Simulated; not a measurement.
Input:

Input:
```yaml
crystal:
  lattice:
    - [3.6086348086, 0.0, 0.0]
    - [0.0, 3.6086348086, 0.0]
    - [0.0, 0.0, 6.2188783807]
  atoms:
    - { symbol: Ni, position: [0.5, 0.5, 0.0] }
    - { symbol: Ni, position: [0.0, 0.0, 0.0] }
    - { symbol: Ge, position: [0.5, 0.0, 0.2440859649] }
    - { symbol: Ge, position: [0.0, 0.5, 0.7559140351] }
    - { symbol: Pd, position: [0.5, 0.0, 0.6399032652] }
    - { symbol: Pd, position: [0.0, 0.5, 0.3600967348] }
kpoints:
  mp_grid: { grid: [11, 11, 7] }
hamiltonian:
  xc: r2scan
  pseudopotentials: { kind: paw }
scf:
  occupations: { method: gaussian, width: 0.05 }
relax:
  f_tol: 0.01
  max_steps: 60
  cell: { stress_tol: 0.015 }
output: { eigenvalues: true }
```

Output (shortened):

```
Pseudopotential: Ni, paw, valence charge 18
Pseudopotential: Ge, paw, valence charge 14
Pseudopotential: Pd, paw, valence charge 18
Functional definition: r2SCAN
Crystal: 6 atoms, lattice volume = 80.984 Å³
Basis set: ecut = 500 eV, 2087 PW (Γ), exchange–correlation on 108×108×192 points (64 copies of the dense FFT grid, shifted against one another)
Bands: 60, of which v1, the nominal top of the filled ones, is band 50 counted from 1 (49 counted from 0)
Symmetry: 16 space group operations
Space group: P4/nmm (ITA 129), of the structure as read, at distance tolerance 4.3e-5 Å
k-points: 84 of 847
SCF iter   1: F=—  HF=-34270.379477 eV  |F-HF|=—  |Δ(HF+E_count)|=         —  Δρ=2.48e-2  dr2=4.55e-1  dr2_τ=1.23e-1  ethr=1.77e-3  ⟨swp⟩=6.0  Hψ=17796  notcnv=0  defer=18
preconditioner: auto → Kerker (q_TF=auto, 2.826 Å⁻¹)
SCF iter   2: F=—  HF=-34270.548301 eV  |F-HF|=—  |Δ(HF+E_count)|=   1.69e-1  Δρ=2.42e-2  dr2=3.38e-1  dr2_τ=7.38e-3  ethr=4.55e-4  ⟨swp⟩=2.9  Hψ=8485  notcnv=0  defer=411
SCF iter   3: F=—  HF=-34270.515604 eV  |F-HF|=—  |Δ(HF+E_count)|=   3.27e-2  Δρ=9.90e-3  dr2=7.13e-2  dr2_τ=6.75e-4  ethr=3.38e-4  ⟨swp⟩=2.2  Hψ=6372  notcnv=0  defer=411
SCF iter   4: F=—  HF=-34270.510602 eV  |F-HF|=—  |Δ(HF+E_count)|=   5.00e-3  Δρ=2.06e-3  dr2=3.86e-3  dr2_τ=9.46e-5  ethr=7.13e-5  ⟨swp⟩=2.0  Hψ=6187  notcnv=0  defer=411
SCF iter   5: F=—  HF=-34270.510779 eV  |F-HF|=—  |Δ(HF+E_count)|=   1.77e-4  Δρ=1.71e-3  dr2=1.96e-3  dr2_τ=1.85e-5  ethr=3.86e-6  ⟨swp⟩=2.6  Hψ=8061  notcnv=0  defer=411
SCF iter   6: F=—  HF=-34270.511146 eV  |F-HF|=—  |Δ(HF+E_count)|=   3.68e-4  Δρ=1.28e-3  dr2=1.29e-3  dr2_τ=5.52e-6  ethr=1.96e-6  ⟨swp⟩=2.0  Hψ=7043  notcnv=0  defer=411
SCF iter   7: F=—  HF=-34270.511192 eV  |F-HF|=—  |Δ(HF+E_count)|=   4.54e-5  Δρ=8.88e-4  dr2=6.05e-4  dr2_τ=1.81e-6  ethr=1.29e-6  ⟨swp⟩=1.0  Hψ=4629  notcnv=0  defer=411
SCF iter   8: F=—  HF=-34270.511153 eV  |F-HF|=—  |Δ(HF+E_count)|=   3.86e-5  Δρ=1.30e-4  dr2=2.54e-5  dr2_τ=5.56e-7  ethr=6.05e-7  ⟨swp⟩=1.4  Hψ=4735  notcnv=0  defer=411
SCF iter  11: F=-34270.511150 eV  HF=-34270.511150 eV  |F-HF|=4.12e-9  |Δ(HF+E_count)|=   1.81e-8  Δρ=3.82e-6  dr2=1.26e-8  dr2_τ=1.85e-10  ethr=1.00e-10  ⟨swp⟩=8.4  Hψ=22139  notcnv=0
SCF 1 converged in 11 iterations: F = -34270.511150 eV  dr2 = 1.26e-8
relax step   1: F+E_penalty+E_count = -34270.51114981 eV  Δ(F+E_penalty+E_count) = +0.000e0 eV  max|allowed force component| = 4.153e-3 eV/Å  Δτ_max = 0.0000 Å  P = -0.033 GPa  Ω = 80.984 Å³  (11 SCF iters, dr2 threshold 1.00e-7 eV, accepted)
Crystal: 6 atoms, lattice volume = 80.967 Å³
iter 1 solved again at ethr=2.58e-8 eV; its pass at ethr=3.10e-3 eV (dr2=2.58e-5 eV) is discarded
SCF iter   1: F=—  HF=-34270.511170 eV  |F-HF|=—  |Δ(HF+E_count)|=         —  Δρ=1.39e-4  dr2=2.63e-5  dr2_τ=3.11e-6  ethr=2.58e-8  ⟨swp⟩=1.0  Hψ=14508  notcnv=0
preconditioner: auto → Kerker (q_TF=auto, 2.826 Å⁻¹)
SCF iter   2: F=—  HF=-34270.511178 eV  |F-HF|=—  |Δ(HF+E_count)|=   8.33e-6  Δρ=1.88e-4  dr2=1.82e-5  dr2_τ=6.22e-7  ethr=2.58e-8  ⟨swp⟩=2.1  Hψ=6619  notcnv=0
SCF iter   3: F=—  HF=-34270.511176 eV  |F-HF|=—  |Δ(HF+E_count)|=   2.37e-6  Δρ=3.47e-5  dr2=2.61e-6  dr2_τ=1.10e-8  ethr=1.82e-8  ⟨swp⟩=2.0  Hψ=5956  notcnv=0
SCF iter   4: F=—  HF=-34270.511174 eV  |F-HF|=—  |Δ(HF+E_count)|=   1.81e-6  Δρ=1.43e-5  dr2=6.38e-7  dr2_τ=5.29e-9  ethr=2.61e-9  ⟨swp⟩=1.0  Hψ=5040  notcnv=0
SCF iter   5: F=—  HF=-34270.511174 eV  |F-HF|=—  |Δ(HF+E_count)|=   7.03e-8  Δρ=8.10e-6  dr2=5.47e-8  dr2_τ=8.70e-10  ethr=6.38e-10  ⟨swp⟩=2.4  Hψ=7916  notcnv=0
SCF iter   6: F=—  HF=-34270.511174 eV  |F-HF|=—  |Δ(HF+E_count)|=   4.44e-9  Δρ=3.69e-6  dr2=1.92e-8  dr2_τ=1.80e-10  ethr=5.47e-11  ⟨swp⟩=2.0  Hψ=7108  notcnv=0
SCF iter   7: F=—  HF=-34270.511174 eV  |F-HF|=—  |Δ(HF+E_count)|=  4.07e-10  Δρ=4.38e-6  dr2=1.48e-8  dr2_τ=1.08e-10  ethr=7.06e-12  ⟨swp⟩=4.0  Hψ=17109  notcnv=0
SCF iter   8: F=-34270.511174 eV  HF=-34270.511174 eV  |F-HF|=1.75e-10  |Δ(HF+E_count)|=  8.37e-10  Δρ=4.30e-7  dr2=1.14e-10  dr2_τ=5.31e-12  ethr=7.06e-12  ⟨swp⟩=3.0  Hψ=18695  notcnv=0
SCF 2 converged in 8 iterations: F = -34270.511174 eV  dr2 = 1.14e-10
relax step   2: F+E_penalty+E_count = -34270.51117409 eV  Δ(F+E_penalty+E_count) = -2.428e-5 eV  max|allowed force component| = 9.602e-4 eV/Å  Δτ_max = 0.0002 Å  P = +0.003 GPa  Ω = 80.967 Å³  energy of the carried Pulay correction = +2.113e-5 eV  (8 SCF …
Crystal: 6 atoms, lattice volume = 80.967 Å³
iter 1 solved again at ethr=1.11e-7 eV; its pass at ethr=3.10e-3 eV (dr2=1.11e-4 eV) is discarded
SCF iter   1: F=—  HF=-34270.511151 eV  |F-HF|=—  |Δ(HF+E_count)|=         —  Δρ=1.49e-6  dr2=1.14e-9  dr2_τ=7.84e-10  ethr=1.11e-7  ⟨swp⟩=3.2  Hψ=31374  notcnv=0
preconditioner: auto → Kerker (q_TF=auto, 2.826 Å⁻¹)
SCF iter   2: F=—  HF=-34270.511149 eV  |F-HF|=—  |Δ(HF+E_count)|=   1.34e-6  Δρ=5.24e-6  dr2=1.73e-8  dr2_τ=2.49e-10  ethr=1.14e-12  ⟨swp⟩=4.0  Hψ=16176  notcnv=0
SCF iter   3: F=—  HF=-34270.511149 eV  |F-HF|=—  |Δ(HF+E_count)|=   1.28e-9  Δρ=8.12e-7  dr2=2.24e-10  dr2_τ=5.82e-11  ethr=1.14e-12  ⟨swp⟩=2.0  Hψ=9247  notcnv=0
SCF iter   4: F=—  HF=-34270.511149 eV  |F-HF|=—  |Δ(HF+E_count)|=  5.09e-11  Δρ=2.14e-7  dr2=1.90e-11  dr2_τ=1.04e-11  ethr=1.00e-12  ⟨swp⟩=1.0  Hψ=5040  notcnv=0
SCF iter   5: F=—  HF=-34270.511149 eV  |F-HF|=—  |Δ(HF+E_count)|=  7.28e-12  Δρ=2.18e-7  dr2=3.07e-11  dr2_τ=3.38e-13  ethr=1.00e-12  ⟨swp⟩=5.0  Hψ=22212  notcnv=0
SCF iter   6: F=-34270.511149 eV  HF=-34270.511149 eV  |F-HF|=0.00e0  |Δ(HF+E_count)|=  1.46e-11  Δρ=4.68e-8  dr2=2.19e-12  dr2_τ=6.16e-14  ethr=1.00e-12  ⟨swp⟩=4.0  Hψ=20857  notcnv=0
SCF 3 converged in 6 iterations: F = -34270.511149 eV  dr2 = 2.19e-12
relax step   3: F+E_penalty+E_count = -34270.51114944 eV  Δ(F+E_penalty+E_count) = +2.465e-5 eV  max|allowed force component| = 9.540e-4 eV/Å  Δτ_max = 0.0000 Å  P = +0.003 GPa  Ω = 80.967 Å³  stress off target by 5.40e-3 GPa  SCF on the basis re-selected at …
basis re-selected at this cell: Δ(F+E_penalty+E_count) = +2.465e-5 eV, ΔP =  0.000 GPa vs the last step
the relaxation is at rest under the 16 symmetry operations that the run kept from its start: a minimum is not shown …
SCF converged after 6 iterations
Stability not checked: this state was not tested for a lower state beside it, because too few of the mixer's solves of this state at the end of the SCF gave a …
Free energy (F): -34270.511149 eV
Harris-Foulkes:  -34270.511149 eV  (|F-HF|=0.00e0)
Internal energy: -34270.509623 eV  (E = F + TS)
E sigma→0 (E₀):  -34270.510386 eV
Entropy (-TS):   -0.001526 eV (-0.254 meV/atom)
Fermi energy:    17.889829 eV
--- Per-component energies (eV) ---
  E_band       = -1112.669260
  E_kinetic    = 1827.167115
  E_local      = -15480.157759  (includes V_loc(G=0)·N_el)
  E_nonlocal   = 2566.863277
  E_hartree    = 6620.476980
  E_xc         = -618.995775
  E_vxc        = -839.548998  (∫ρ·V_xc dr)
  E_paw        = -14911.960342  (= ΣΔE_a)
  E_vpaw       = -2487.854348  (= ΣTr[D̂ρ^β])
  E_aug_tail   = 0.000697  (compensation charges beyond the density's cutoff)
  E_vtau       = 59.906888  (kinetic-family band-sum trace: ∫τ·v_τ [+ j·A + Jᵃ·Aᵃ] dr)
  E_ewald      = -14270.227974
  E_core_change = -3.675842  (= ΣΔE_core)
  E_smearing   = -0.001526  (= −TS)
  E_closure    =  0.000000  (closes the sum)
  Σ components = -34270.511149   (vs F -34270.511149, Δ=0.00e0)
  [band-id]    e_kinetic+e_local+e_nonlocal+2·e_hartree+e_vxc+e_vpaw+e_augmentation_tail+e_vtau = -1112.669168   (vs E_band -1112.669260, Δ=9.24e-5)
--- Forces (eV/Å), atoms counted from 1 ---
  atom   1  Ni     0.00000000     0.00000000     0.00000000
  atom   2  Ni     0.00000000     0.00000000     0.00000000
  atom   3  Ge     0.00000000     0.00000000     0.00026078
  atom   4  Ge     0.00000000     0.00000000    -0.00026078
  atom   5  Pd     0.00000000     0.00000000    -0.00095396
  atom   6  Pd     0.00000000     0.00000000     0.00095396
  max |Σ_I F_I| component: 0.00e0 eV/Å
--- Stress (GPa, compression-positive) ---
        0.005401       0.000000       0.000000
        0.000000       0.005401       0.000000
        0.000000       0.000000      -0.002782
  P = ⅓ Tr σ = 0.0027 GPa (0.027 kbar)
--- Band table (eV; the first three rows and the last of 84) ---
  k-point 0: bands = ["-89.2204", "-89.2033", "-69.6306", "-69.6227", "-48.1952", "-48.1952", "-48.1680", "-48.1492", "-48.1096", "-48.1096", "-34.6025", "-34.5699", "-34.5362", "-34.5362", "-34.4990", "-34.4990", "-7.7005", "-7.6944", "-7.6848", "-7.6809", …
  k-point 1: bands = ["-89.2204", "-89.2033", "-69.6306", "-69.6227", "-48.1952", "-48.1952", "-48.1680", "-48.1492", "-48.1096", "-48.1096", "-34.6025", "-34.5699", "-34.5362", "-34.5362", "-34.4990", "-34.4990", "-7.7003", "-7.6946", "-7.6846", "-7.6811", …
  k-point 2: bands = ["-89.2204", "-89.2033", "-69.6306", "-69.6227", "-48.1952", "-48.1952", "-48.1680", "-48.1492", "-48.1096", "-48.1096", "-34.6024", "-34.5700", "-34.5362", "-34.5362", "-34.4990", "-34.4990", "-7.6997", "-7.6951", "-7.6842", "-7.6815", …
  k-point 83: bands = ["-89.2119", "-89.2116", "-69.6261", "-69.6259", "-48.2052", "-48.2034", "-48.1586", "-48.1582", "-48.1036", "-48.1019", "-34.5857", "-34.5847", "-34.5498", "-34.5485", "-34.5027", "-34.5022", "-7.6910", "-7.6910", "-7.6764", "-7.6763", …
--- Relaxed structure (2 steps of the walk, 2 accepted, 1 SCFs on fresh bases) ---
  F+E_penalty+E_count = -34270.51114944 eV   max|allowed force component| = 9.540e-4 eV/Å   (the final SCF, on the basis selected at the relaxed cell)
  cell:  # Å, volume = 80.9670 Å³
    - [3.608477057103415, 0.0, 0.0]
    - [0.0, 3.608477057103415, 0.0]
    - [0.0, 0.0, 6.218132717378435]
  atoms:
    - { symbol: Ni, position: [0.5, 0.5, 0.0] }
    - { symbol: Ni, position: [0.0, 4.909093465297727e-91, 0.0] }
    - { symbol: Ge, position: [0.5, 4.176194859519056e-53, 0.2441231143402994] }
    - { symbol: Ge, position: [0.0, 0.5, 0.7558768856597007] }
    - { symbol: Pd, position: [0.5, 4.176194859519056e-53, 0.6399009590297416] }
    - { symbol: Pd, position: [0.0, 0.5, 0.3600990409702583] }
```

Cost: very roughly 5 core-minutes on shared cores.

The workflow started from a Materials Project entry (that database holds measured and hypothetical structures alike); the Crystallography Open Database copy checked does not list it. Whether it is the stable phase at ambient conditions was not checked. The r²SCAN relaxation kept the symmetry of its start; whether a distortion lowers the energy is not shown. No spin polarisation was allowed. Scalar-relativistic: spin–orbit coupling is off unless named, which matters more the heavier the elements.

Potentials: the later of the program's two PAW sets.

The program is a plane-wave DFT code.
